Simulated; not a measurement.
Input:

Input:
```yaml
crystal:
  lattice:
    - [4.3921840027, 0.0, 0.0]
    - [-2.1960920014, 3.8037429244, 0.0]
    - [0.0, 0.0, 5.1849950539]
  atoms:
    - { symbol: Te, position: [0.3333333333, 0.6666666667, 0.25] }
    - { symbol: Te, position: [0.6666666667, 0.3333333333, 0.75] }
    - { symbol: Mo, position: [0.0, 0.0, 0.0] }
    - { symbol: Mo, position: [0.0, 0.0, 0.5] }
kpoints:
  mp_grid: { grid: [11, 11, 8] }
basis: { xc_grid: 2 }
hamiltonian:
  xc: pbe
  pseudopotentials: { kind: paw }
scf:
  occupations: { method: gaussian, width: 0.05 }
relax:
  f_tol: 0.01
  max_steps: 60
  cell: { stress_tol: 0.008 }
output: { eigenvalues: true }
```

Output (shortened):

```
Pseudopotential: Te, paw, valence charge 16
Pseudopotential: Mo, paw, valence charge 14
Functional definition: PBE
Crystal: 4 atoms, lattice volume = 86.624 Å³
Basis set: ecut = 420 eV, 1715 PW (Γ), exchange–correlation on 60×60×72 points (8 copies of the dense FFT grid, shifted against one another)
Bands: 36, of which v1, the nominal top of the filled ones, is band 30 counted from 1 (29 counted from 0)
Symmetry: 24 space group operations
Space group: P63/mmc (ITA 194), of the structure as read, at distance tolerance 4.4e-5 Å
k-points: 80 of 968
SCF 1 converged in 6 iterations: F = -23870.995091 eV  dr2 = 3.08e-8
relax step   1: F+E_penalty+E_count = -23870.99509070 eV  Δ(F+E_penalty+E_count) = +0.000e0 eV  max|allowed force component| = 3.903e-18 eV/Å  Δτ_max = 0.0000 Å  P = -0.061 GPa  Ω = 86.624 Å³  (6 SCF iters, dr2 threshold 1.00e-7 eV, accepted)
Crystal: 4 atoms, lattice volume = 86.737 Å³
Basis set: ecut = 420 eV, 1691 PW (Γ), exchange–correlation on 60×60×72 points (8 copies of the dense FFT grid, shifted against one another)
SCF 2 converged in 6 iterations: F = -23870.996670 eV  dr2 = 3.58e-10
relax step   2: F+E_penalty+E_count = -23870.99667014 eV  Δ(F+E_penalty+E_count) = -1.579e-3 eV  max|allowed force component| = 4.626e-18 eV/Å  Δτ_max = 0.0000 Å  P = -0.050 GPa  Ω = 86.737 Å³  energy of the carried Pulay correction = -8.372e-6 eV  (6 SCF …
Crystal: 4 atoms, lattice volume = 86.645 Å³
SCF 3 converged in 6 iterations: F = -23870.996778 eV  dr2 = 1.49e-10
relax step   3: F+E_penalty+E_count = -23870.99677814 eV  Δ(F+E_penalty+E_count) = -1.080e-4 eV  max|allowed force component| = 7.228e-19 eV/Å  Δτ_max = 0.0000 Å  P = +0.050 GPa  Ω = 86.645 Å³  energy of the carried Pulay correction = +9.270e-6 eV  (6 SCF …
Crystal: 4 atoms, lattice volume = 86.691 Å³
SCF 4 converged in 6 iterations: F = -23870.996772 eV  dr2 = 2.65e-11
relax step   4: F+E_penalty+E_count = -23870.99677215 eV  Δ(F+E_penalty+E_count) = +5.996e-6 eV  max|allowed force component| = 3.325e-18 eV/Å  Δτ_max = 0.0000 Å  P = -0.018 GPa  Ω = 86.691 Å³  energy of the carried Pulay correction = -1.141e-6 eV  (6 SCF …
Crystal: 4 atoms, lattice volume = 86.679 Å³
SCF 5 converged in 6 iterations: F = -23870.996776 eV  dr2 = 3.14e-12
relax step   5: F+E_penalty+E_count = -23870.99677569 eV  Δ(F+E_penalty+E_count) = -3.541e-6 eV  max|allowed force component| = 1.590e-18 eV/Å  Δτ_max = 0.0000 Å  P =  0.000 GPa  Ω = 86.679 Å³  energy of the carried Pulay correction = +1.561e-6 eV  (6 SCF …
Crystal: 4 atoms, lattice volume = 86.679 Å³
SCF 6 converged in 9 iterations: F = -23870.996771 eV  dr2 = 4.20e-17
relax step   6: F+E_penalty+E_count = -23870.99677081 eV  Δ(F+E_penalty+E_count) = +4.880e-6 eV  max|allowed force component| = 1.590e-18 eV/Å  Δτ_max = 0.0000 Å  P = +0.000 GPa  Ω = 86.679 Å³  stress off target by 5.24e-4 GPa  SCF on the basis re-selected at …
SCF converged after 9 iterations
Stability not checked: this state was not tested for a lower state beside it, because too few of the mixer's solves of this state at the end of the SCF gave a …
Free energy (F): -23870.996771 eV
Harris-Foulkes:  -23870.996771 eV  (|F-HF|=7.28e-12)
Internal energy: -23870.992155 eV  (E = F + TS)
E sigma→0 (E₀):  -23870.994463 eV
Entropy (-TS):   -0.004615 eV (-1.154 meV/atom)
Fermi energy:    15.421667 eV
--- Per-component energies (eV) ---
  E_band       = -605.458468
  E_kinetic    = 1249.152577
  E_local      = -4012.420482  (includes V_loc(G=0)·N_el)
  E_nonlocal   = -329.584557
  E_hartree    = 2103.900661
  E_xc         = -615.733102
  E_vxc        = -666.922840  (∫ρ·V_xc dr)
  E_paw        = -15731.261185  (= ΣΔE_a)
  E_vpaw       = -1053.484139  (= ΣTr[D̂ρ^β])
  E_aug_tail   = -0.000349  (compensation charges beyond the density's cutoff)
  E_ewald      = -6535.045718
  E_smearing   = -0.004615  (= −TS)
  E_closure    = 0.000000  (closes the sum)
  Σ components = -23870.996771   (vs F -23870.996771, Δ=0.00e0)
--- Forces (eV/Å), atoms counted from 1 ---
  atom   1  Te     0.00000000     0.00000000     0.00000000
  atom   2  Te     0.00000000     0.00000000     0.00000000
  atom   3  Mo     0.00000000     0.00000000     0.00000000
  atom   4  Mo     0.00000000     0.00000000     0.00000000
  max |Σ_I F_I| component: 1.73e-18 eV/Å
--- Stress (GPa, compression-positive) ---
       -0.000180       0.000000       0.000000
        0.000000      -0.000180       0.000000
        0.000000       0.000000       0.000524
  P = ⅓ Tr σ = 0.0001 GPa (0.001 kbar)
--- Band table (eV; the first three rows and the last of 80) ---
  k-point 0: bands = ["-45.6210", "-45.4067", "-22.2876", "-22.2876", "-22.2839", "-22.2805", "-22.2805", "-22.2778", "-22.2778", "-22.2730", "-22.2652", "-22.2652", "-20.5546", "-19.6781", "-19.6781", "-19.4885", "-19.4885", "-19.0223", "1.7288", "4.5490", …
  k-point 1: bands = ["-45.6131", "-45.4151", "-22.2887", "-22.2887", "-22.2832", "-22.2817", "-22.2817", "-22.2759", "-22.2759", "-22.2733", "-22.2648", "-22.2648", "-20.5006", "-19.6711", "-19.6711", "-19.4959", "-19.4959", "-19.0855", "1.8024", "4.3640", …
  k-point 2: bands = ["-45.5902", "-45.4387", "-22.2903", "-22.2903", "-22.2845", "-22.2845", "-22.2817", "-22.2741", "-22.2722", "-22.2722", "-22.2641", "-22.2641", "-20.3449", "-19.6509", "-19.6509", "-19.5168", "-19.5168", "-19.2629", "2.0189", "3.9111", …
  k-point 79: bands = ["-45.5147", "-45.5147", "-22.2871", "-22.2871", "-22.2827", "-22.2827", "-22.2747", "-22.2747", "-22.2663", "-22.2663", "-22.2659", "-22.2659", "-19.8132", "-19.8132", "-19.6043", "-19.6043", "-19.5978", "-19.5978", "3.3912", "3.3912", …
--- Relaxed structure (5 steps of the walk, 5 accepted, 1 SCFs on fresh bases) ---
  F+E_penalty+E_count = -23870.99677081 eV   max|allowed force component| = 1.590e-18 eV/Å   (the final SCF, on the basis selected at the relaxed cell)
  cell:  # Å, volume = 86.6794 Å³
    - [4.405434466957336, 2.8954603981095252e-11, 0.0]
    - [-2.2027172335037437, 3.815218163078133, 0.0]
    - [0.0, 0.0, 5.157127383133514]
  atoms:
    - { symbol: Te, position: [0.33333333333333337, 0.6666666666666669, 0.25000000000000006] }
    - { symbol: Te, position: [0.6666666666666666, 0.33333333333333337, 0.7500000000000001] }
    - { symbol: Mo, position: [0.0, 0.0, 0.0] }
    - { symbol: Mo, position: [0.0, 0.0, 0.5000000000000001] }
```

Cost: around 80 core-seconds (rough) on shared cores.

Space group P6_3/mmc (NiAs type). The first step of the workflow began from a Materials Project structure, measured or hypothetical; the Crystallography Open Database copy checked does not list it. Whether it is the stable phase at ambient conditions was not checked. Symmetry was held in the PBE relaxation; its stability against distortions is not shown here. The run is not spin-polarised. Its formation energy is positive at this level, so the cell may be metastable or incomplete. Scalar-relativistic: spin–orbit coupling is off unless named, which matters more the heavier the elements.

Potentials: the later of the program's two PAW sets.

The program is a plane-wave DFT code.
